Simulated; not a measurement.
P:
```xyz
2
Lattice="0.0000 2.7478 2.7478 2.7478 0.0000 2.7478 2.7478 2.7478 0.0000" Properties=species:S:1:pos:R:3 pbc="T T T"
P      0.0000     0.0000     0.0000
P      1.3739     1.3739     1.3739
```

Relaxed with PBE. Special points in fractions of this cell's reciprocal vectors: Γ (0.000, 0.000, 0.000); X (0.500, 0.000, 0.500); U (0.625, 0.250, 0.625); K (0.375, 0.375, 0.750); L (0.500, 0.500, 0.500); W (0.500, 0.250, 0.750).

List the band energies nearest the Fermi level at these points for PBE (plane waves, PAW).

In eV from the Fermi level; about four levels below and three above (degenerate sets whole), none deeper than 8.9 eV; … stands for higher levels left out; points with the same levels are listed once.

| k | below | above |
|---|---|---|
| Γ | -3.15 -3.15 -3.15 -0.04 -0.04 -0.04 | 5.85 … |
| X | -5.45 -5.45 -1.26 -1.26 | 5.56 5.56 8.34 8.34 |
| U | -6.37 -5.10 -0.98 | 1.49 4.05 4.08 |
| L | -4.18 -4.18 -2.51 | 1.21 1.21 5.52 |
| W | -6.03 -6.03 | 1.39 1.39 2.41 2.41 |

The Fermi level is that of a 13×13×13 k-mesh, 6.95 eV on the program's own scale; a 20×20×20 mesh puts it at 6.87 eV. All levels shift by that difference, and the threefold level at Γ listed just below the Fermi level then lies just above it.

Space group Fd-3m (diamond). The start of the workflow was typed in or built on a structure type; neither database checked (COD, Materials Project) lists it. It is not the phase usual at ambient conditions (space group No. 64). The PBE relaxation kept the symmetry of its start; its stability against distortions is not shown here.

Potentials: the later of the program's two PAW sets.
